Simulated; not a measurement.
Ce:
```xyz
1
Lattice="2.8494 1.6485 0.0000 -2.8494 1.6485 0.0000 -1.8920 0.0000 2.6913" Properties=species:S:1:pos:R:3 pbc="T T T"
Ce    -0.9460     0.0000     1.3456
```

Relaxed with r²SCAN. Special points in fractions of this cell's reciprocal vectors: Γ (0.000, 0.000, 0.000); C (0.375, 0.375, 0.000); C2 (-0.375, 0.625, 0.000); Y2 (-0.500, 0.500, 0.000); M2 (-0.500, 0.500, 0.500); D (-0.250, 0.750, 0.500); D2 (0.250, 0.250, 0.500); A (0.000, 0.000, 0.500); L2 (0.000, 0.500, 0.500); V2 (0.000, 0.500, 0.000).

**Question.** List the band energies nearest the Fermi level at these points for the unnamed program at the r²SCAN level (PAW).

**Answer.** In eV from the Fermi level; about four levels below and three above (degenerate sets whole), none deeper than 8.9 eV; points with the same levels are listed once.

| k | below | above |
|---|---|---|
| Γ | -2.80 -0.39 | 0.40 0.40 0.41 |
| C | -2.47 -0.59 | 0.60 0.68 0.71 |
| Y2 | -3.34 -2.66 | 0.72 0.76 0.81 |
| M2 | -2.32 -0.21 | 0.62 0.62 0.76 |
| D | -1.50 | 0.00 0.01 0.36 |
| A | -2.31 -0.22 | 0.62 0.63 0.75 |
| L2 | -3.34 -2.67 | 0.71 0.76 0.81 |

Space group R-3m (nearly fcc (Cu type)). The cell lies within 0.08 Å of space group Fm-3m (fcc (Cu type)), so the lower symmetry may be a remainder of the relaxation. The cell keeps a stress of up to 0.3 GPa. The r²SCAN relaxation kept the symmetry of its start. No spin polarisation was allowed. The 4f shell is in the valence. No Hubbard U is applied. Point labels and valley counts follow the cell and symmetry of the run, lower than the named group. Spin–orbit coupling is left out wherever it is not named.

Potentials: the later of the program's two PAW sets.
